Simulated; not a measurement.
**Data sheet: BP (DFT)**

BP:
```xyz
6
Lattice="3.2597 0.0000 0.0000 -1.6299 2.8230 0.0000 0.0000 0.0000 6.9402" Properties=species:S:1:pos:R:3 pbc="T T T"
B     -0.8149     1.4115     2.3134
B      0.8149     1.4115     4.6268
B      1.6299     0.0000     0.0000
P     -0.8149     1.4115     5.7835
P      0.8149     1.4115     1.1567
P      1.6299     0.0000     3.4701
```

Space group P6_422 (No. 181); conventional cell a = 3.2597 Å, b = 3.2597 Å, c = 6.9402 Å, α = 90.00°, β = 90.00°, γ = 120.00°.

Method: PBEsol (plane waves, PAW). Structure relaxed to zero pressure with the same functional. Other levels are named where they apply.

**Cell and energy**

```json
{
 "volume_per_atom": "10.64 Å³",
 "density": "3.26 g/cm³",
 "Formation energy from the elements (no fitted shifts)": "0.012 eV/atom"
}
```

**Electronic structure**

```json
{
  "electronic_character": "no gap, with almost no states at the Fermi level (zero-gap or semimetallic)",
  "Density of states at the Fermi level": "0.00 states/eV per atom (mean over ±0.08 eV)",
  "HSE06 gap on the PBEsol cell": "0.54 eV (a hybrid on a coarse mesh can open a false gap in a semimetal)"
}
```

**Mechanics**

```json
{
 "Bulk modulus (Birch–Murnaghan fit)": "181 GPa",
 "Pressure derivative B′": "3.9"
}
```

**Phonons**

```json
{
  "highest_zone_centre_frequency": "23.21 THz",
  "zone_centre_stability": "no imaginary mode at Γ"
}
```

The start of the workflow was typed in or built on a structure type; neither database checked (COD, Materials Project) lists it. It is not the phase usual at ambient conditions (space group No. 216). The cell was relaxed with PBEsol under the symmetry of its start. As this level gives no gap, phonon frequencies hold no LO–TO term and depend on the k-mesh and smearing (Fermi–Dirac, 0.1 eV here). The references are the lowest solids computed at this level, not always the standard phases.

Potentials: the earlier of the program's two PAW sets. The files were generated under PBE; for other functionals the program regenerates the frozen cores, and for LDA and PBEsol the local potential too.
